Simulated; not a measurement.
Crystals of one structure type (rock salt), relaxed and computed with DFT-r²SCAN with PAW potentials.

| crystal | a (Å) | gap (eV) | ΔH_f (eV/atom) |
|---|---|---|---|
| TiN | 4.233 | none | -1.93 |
| YN | 4.896 | 0.58 | -1.97 |
| ZrN | 4.586 | none | -1.93 |
| LaN | 5.305 | 0.20 | -1.51 |

Standing as an ambient phase not checked: LaN, rock salt. All cells were relaxed under the symmetry of their starts (and spin orders); stability against distortions was not tested throughout. Rows with no word on spin ran without spin polarisation. Scalar-relativistic: spin–orbit coupling is off unless named, which matters more the heavier the elements.

Potentials: the earlier of the program's two PAW sets. The files were generated under PBE; for other functionals the program regenerates the frozen cores, and for LDA and PBEsol the local potential too.

Formation energies count from the lowest solids of the elements computed at the same level, not from gases.
